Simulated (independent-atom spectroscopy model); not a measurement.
## X-ray reflectivity of In₂O₃ / ZnSe / SiC

Calculated: specular X-ray reflectivity by Parratt recursion with Névot-Croce roughness and Henke factors; no beam divergence or background; θ is the grazing angle of incidence, not 2θ. Photon energy 8047.8 eV; layers from the top.

```
layer  density (g/cm³)  thickness (nm)  roughness of its top (nm)
In₂O₃             6.12            1.59                       0.53
 ZnSe             5.22            41.4                       0.53
  SiC             3.21       substrate                        0.3
```

(θ (°), log₁₀ R): (0.070, -0.01), (0.090, -0.02), (0.110, -0.02), (0.130, -0.02), (0.150, -0.03), (0.170, -0.03), (0.190, -0.04), (0.210, -0.04), (0.230, -0.05), (0.250, -0.06), (0.270, -0.08), (0.290, -0.11), (0.310, -0.28), (0.330, -0.73), (0.350, -0.82), (0.370, -1.36), (0.390, -1.13), (0.410, -1.29), (0.430, -1.76), (0.450, -1.63), (0.470, -1.53), (0.490, -1.79), (0.510, -2.15), (0.530, -1.97), (0.550, -1.87), (0.570, -2.05), (0.590, -2.41), (0.610, -2.35), (0.630, -2.17), (0.650, -2.23), (0.670, -2.53), (0.690, -2.71), (0.710, -2.50), (0.730, -2.42), (0.750, -2.57), (0.770, -2.88), (0.790, -2.89), (0.810, -2.69), (0.830, -2.67), (0.850, -2.87), (0.870, -3.15), (0.890, -3.06), (0.910, -2.88), (0.930, -2.90), (0.950, -3.13), (0.970, -3.38), (0.990, -3.23), (1.010, -3.07), (1.030, -3.11), (1.050, -3.36), (1.070, -3.58), (1.090, -3.41), (1.110, -3.26), (1.130, -3.31), (1.150, -3.57), (1.170, -3.77), (1.190, -3.59), (1.210, -3.45), (1.230, -3.50), (1.250, -3.76)

The reflectivity stays below one half from 0.33° on. Away from its ends the grid shows 10 minima deeper than 0.02 in log₁₀ R, and log₁₀ R is -3.8 at 1.25°.
